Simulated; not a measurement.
## Al₈C₃N₄: reading a single point

```yaml
crystal:
  lattice:
    - [3.27737, -0.00029, -0.00099]
    - [-1.63894, 2.83776, 0.00038]
    - [-0.00551, -1.89248, 18.73033]
  atoms:
    - { symbol: N, position: [0.11066, 0.15612, 0.30649] }
    - { symbol: N, position: [0.85823, 0.82702, 0.69965] }
    - { symbol: Al, position: [0.21097, 0.37878, 0.45493] }
    - { symbol: Al, position: [0.85865, 0.72790, 0.53977] }
    - { symbol: N, position: [0.75141, 0.43357, 0.15584] }
    - { symbol: N, position: [0.23363, 0.52899, 0.82932] }
    - { symbol: Al, position: [0.75616, 0.51682, 0.33100] }
    - { symbol: Al, position: [0.27756, 0.38245, 0.67257] }
    - { symbol: C, position: [0.80925, 0.67641, 0.42739] }
    - { symbol: C, position: [0.16937, 0.40940, 0.56864] }
    - { symbol: Al, position: [0.71642, 0.37817, 0.06464] }
    - { symbol: Al, position: [0.31250, 0.61399, 0.94164] }
    - { symbol: Al, position: [0.04123, 0.16462, 0.18614] }
    - { symbol: Al, position: [0.02777, 0.91227, 0.80884] }
    - { symbol: C, position: [0.97923, 0.02853, 0.99318] }
```

Level: PBEsol, no spin polarisation; 420 eV; 6×6×1 (shifted by 0, 0.5, 0 steps) mesh; fermi-dirac occupations (width 0.0142 eV); the program, fixed geometry.

Q: Is the cell too large or too small?

A: The pressure is 1.3 GPa (compression positive), so with the atoms held at these fractions the cell would first expand; the forces are large, so a full relaxation may end otherwise. The principal stresses -2.0, 2.1, 3.9 GPa differ, so its shape would change too.

Q: Which atom feels the largest force, and which way?

A: The largest is on Al11: 6.21 eV/Å, components (-0.41, 0.19, -6.20). It makes 177° with the line to a nearest neighbour, N5 at 1.71 Å, pointing away from it.

Q: Metal or insulator?

A: It is a metal, with about 2.2 states/eV a cell as the mean within 0.25 eV of the Fermi level, mostly C p (48 %) and Al p (21 %).

Q: What is the formation energy?

A: -0.34 eV an atom against the elements' usual phases (free molecules for gases, crystals otherwise, with no correction for O₂ or N₂), so it is bound against them; other compounds may still compete. Relaxing would lower it.

Origin: a known structure type with other elements, at an estimated volume, so it need not be a known compound. Caveats: the k mesh is coarse if the cell is a metal; atoms or cell far from equilibrium.

Cost: the run behind this (15 atoms in its input) took 9.2 s on one thread (processor not recorded). The program was a development build.
